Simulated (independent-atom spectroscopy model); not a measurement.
# X-ray reflectivity of PbS / Al / La / Co / Si

Model calculation of the specular X-ray reflectivity by Parratt recursion with Névot-Croce roughness and Henke factors; no beam divergence or background; θ is the grazing angle of incidence, not 2θ. Photon energy 8047.8 eV; layers from the top.

| layer | density (g/cm³) | thickness (nm) | roughness of its top (nm) |
| --- | --- | --- | --- |
| PbS | 7.27 | 3.49 | 0.78 |
| Al | 2.32 | 1.9 | 0.63 |
| La | 5.86 | 28 | 0.63 |
| Co | 8.76 | 2.1 | 0.7 |
| Si | 2.33 | substrate | 0.53 |

```csv
θ (°),log₁₀ R
0.08,-0.02
0.11,-0.03
0.14,-0.05
0.17,-0.06
0.2,-0.08
0.23,-0.11
0.26,-0.15
0.29,-0.25
0.32,-0.53
0.35,-0.89
0.38,-1.34
0.41,-1.49
0.44,-1.47
0.47,-2.12
0.5,-1.67
0.53,-1.58
0.56,-2.10
0.59,-2.01
0.62,-1.66
0.65,-1.83
0.68,-2.42
0.71,-2.09
0.74,-1.85
0.77,-2.06
0.8,-2.72
0.83,-2.41
0.86,-2.13
0.89,-2.30
0.92,-3.02
0.95,-2.98
0.98,-2.53
1.01,-2.60
1.04,-3.22
1.07,-4.14
1.1,-3.11
1.13,-3.02
1.16,-3.38
1.19,-4.42
1.22,-3.97
1.25,-3.64
1.28,-3.66
1.31,-3.83
1.34,-4.16
1.37,-4.62
1.4,-4.17
1.43,-3.84
1.46,-3.92
1.49,-4.58
1.52,-5.11
1.55,-4.11
1.58,-3.97
1.61,-4.32
1.64,-5.80
1.67,-4.57
1.7,-4.22
1.73,-4.38
1.76,-5.20
1.79,-5.27
1.82,-4.62
1.85,-4.63
```

The reflectivity stays below one half from 0.32° on. Away from its ends the grid shows 12 minima deeper than 0.02 in log₁₀ R, and log₁₀ R is -4.6 at 1.85°.
